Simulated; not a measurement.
**SnCl3 and its competing phases**

The calculation used DFT PBE, scalar-relativistic, plane waves, PAW. Settings: cutoff 420 eV, Γ-centred meshes spaced at most about 0.3 Å⁻¹, and about 0.25 Å⁻¹ or finer for metals (2π included), Gaussian smearing. No spin polarisation.

Formation energies are uncorrected and refer to the elements' standard structures at the same level (Cl₂ as a molecule). The references include grey tin.

All energies are static (0 K, no zero-point motion). Weakly bound directions are ill-defined at this level, which has no dispersion term (SnCl3 P4/mmm, SnCl2 Pnma, SnCl4 P2_1/c). In SnCl3 P4/mmm an odd number of electrons in the primitive cell allows no gap without spin; a larger cell or a magnetic state could open one. A magnetic state wasn't ruled out in cells without spin, among them SnCl3 P4/mmm.

The competitors are the elements and 2 reference phases of this chemical system (from databases or known types: SnCl2, SnCl4), relaxed at the same level; other known phases may be missing.

The candidate was reached from: Tm3Mg type (P4/mmm).

```cif
data_structure
_symmetry_space_group_name_H-M 'P 1'
_symmetry_Int_Tables_number 1
_cell_length_a 3.4918
_cell_length_b 3.4918
_cell_length_c 9.8347
_cell_angle_alpha 90.000
_cell_angle_beta 90.000
_cell_angle_gamma 90.000
_cell_volume 119.91
loop_
_atom_site_label
_atom_site_type_symbol
_atom_site_fract_x
_atom_site_fract_y
_atom_site_fract_z
_atom_site_occupancy
Sn1 Sn 0.00000 0.00000 0.00000 1
Cl1 Cl 0.50000 0.50000 0.83224 1
Cl2 Cl 0.00000 0.00000 0.50000 1
Cl3 Cl 0.50000 0.50000 0.16776 1
```

Task: Where does it stand against these competitors?

Result: Not stable. Its formation energy is -0.374 eV/atom. The lowest competing mixture at this composition is this:

| phase | space group | source | share of atoms | ΔE_f (eV/atom) |
| --- | --- | --- | --- | --- |
| SnCl2 | Pnma (No. 62) | Materials Project | 0.3750 | -1.047 |
| SnCl4 | P2_1/c (No. 14) | Materials Project | 0.6250 | -0.986 |

The mixture lies at -1.009 eV/atom, and the candidate lies 0.63 eV/atom above it. The candidate matches no cell in the subsets of the Crystallography Open Database and the Materials Project at hand. A phase this far over the hull is unlikely to be made.
